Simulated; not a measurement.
### Question
Monolayer Nb₂CH₂N₂ (P-3m1 in the vacuum cell, 7 atoms; Nb with 15 neighbours, C with 6 neighbours (octahedral), N with 4 neighbours, H with 1 neighbours) is relaxed with plane-wave PAW PBE. What in-plane lattice and thickness result?

### Answer
a = 3.169 Å; 6.88 Å between the outermost nuclei.

Electronic character: metallic. Work function: 2.70 eV. Gap with spin–orbit coupling: none.

The layer was typed in or built on a layer type; whether it exists free-standing was not checked. The cell was relaxed with PBE under the symmetry of its start; its stability against distortions is not shown here. No spin polarisation was allowed. Scalar-relativistic: spin–orbit coupling is off unless named, which matters more the heavier the elements.

Potentials: the later of the program's two PAW sets.
